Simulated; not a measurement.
# Moments of FeRe₃ against volume

All numbers below come from DFT PBE, scalar-relativistic, plane waves, PAW.

```cif
data_structure
_symmetry_space_group_name_H-M 'P 1'
_symmetry_Int_Tables_number 1
_cell_length_a 3.8264
_cell_length_b 3.8264
_cell_length_c 3.8264
_cell_angle_alpha 90.000
_cell_angle_beta 90.000
_cell_angle_gamma 90.000
_cell_volume 56.03
loop_
_atom_site_label
_atom_site_type_symbol
_atom_site_fract_x
_atom_site_fract_y
_atom_site_fract_z
_atom_site_occupancy
Re1 Re 0.00000 0.50000 0.50000 1
Re2 Re 0.50000 0.00000 0.50000 1
Re3 Re 0.50000 0.50000 0.00000 1
Fe1 Fe 0.00000 0.00000 0.00000 1
```

| Property | Result |
| --- | --- |
| plane-wave cutoff | 420 eV |
| Γ-centred k-mesh | 12×12×12 |
| occupation rule | Gaussian smearing, 0.1 eV |
| list of starting moments (μB, in atom order) | 0 0 0 3 |
| check for lower electronic states after the SCF | off |

The cell is scaled evenly at fixed fractional positions, V₀ being the volume of the cell shown; start: ferromagnetic. The states are those that the runs reached from these starts; a lower one can exist. Energies are extrapolated to zero smearing.

Site moments are spin moments in atom-centred spheres that scale with the neighbour distance.

```csv
V/V₀,E above lowest (meV/atom),P (GPa),cell moment (μB),site moments (μB)
0.800,810.4,116.4,0.00,none over 0.05
0.860,339.8,65.9,0.00,none over 0.05
0.920,94.3,29.7,0.00,none over 0.05
0.960,?,?,?,?
1.000,0.0,0.0,1.30,"Re -0.06 (×3), Fe +1.56"
1.040,?,?,?,?
1.100,116.3,-24.4,1.52,"Re -0.12 (×3), Fe +1.97"
1.180,330.5,-35.9,1.62,"Re -0.17 (×3), Fe +2.25"
```

(1) Fill in the withheld rows.

Results:

(1) The withheld rows:

| V/V₀ | E above lowest (meV/atom) | P (GPa) | cell moment (μB) | site moments (μB) |
| --- | --- | --- | --- | --- |
| 0.960 | 23.6 | 13.2 | 0.87 | Fe +1.06 |
| 1.040 | 20.5 | -11.4 | 1.41 | Re -0.08 (×3), Fe +1.74 |

Cost: 8 runs of about 5.5 core-minutes in all, on Arm Neoverse V1 (shared hosts).